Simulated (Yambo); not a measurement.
Yambo run on TlBr (rock salt, space group Fm-3m, No. 225). The wavefunctions are PBE (stringent potentials; Quantum ESPRESSO, PseudoDojo norm-conserving, 90 Ry, scalar-relativistic) ones on a 4×4×4 mesh (19 occupied bands); a = b = c = 4.637 Å, α = β = γ = 60.00°.

Yambo input:

```
rim_cut
gw0
dyson
el_el_corr
HF_and_locXC
ppa
em1d
RandQpts= 1000000
RandGvec= 1 Ry
EXXRLvcs= 90.4 Ry
VXCRLvcs= 361.6 Ry
Chimod= "HARTREE"
% BndsRnXp
 10 | 170 |
%
NGsBlkXp= 15 Ry
% LongDrXp
 1.0 | 1.0 | 1.0 |
%
PPAPntXp= 27.2114 eV
% GbndRnge
 1 | 170 |
%
GTermKind= "BG"
DysSolver= "n"
ExtendOut
% QPkrange
 3 | 3 | 19 | 20 |
%
```

k points by index: 3 = L.

The o-*.qp file then holds:

```
#    K-point    Band    Eo [eV]    E [eV]    E-Eo [eV]    Vxc [eV]    Vnlxc [eV]    Sc|Eo [eV]    Sc|E [eV]    dSc/dw|Eo [eV]    Re(Z)    Im(Z)
#
    3    19    0.000000    -1.660926    -1.660926    -15.11976    -18.32638    1.159413    1.545696    -6.328212    0.811319    -0.001282
    3    20    1.971770    2.065887    0.094116    -8.598868    -5.391015    -3.095319    -3.113737    -5.319416    0.836479    -0.001199
```
(The two width columns are left out.) Convergence of these settings isn't established.

Spin-orbit coupling is not included.

Geometry relaxed with PBEsol.

This is not the ordinary phase of the substance; no match was found in the copy of COD used, and its stability was not checked.
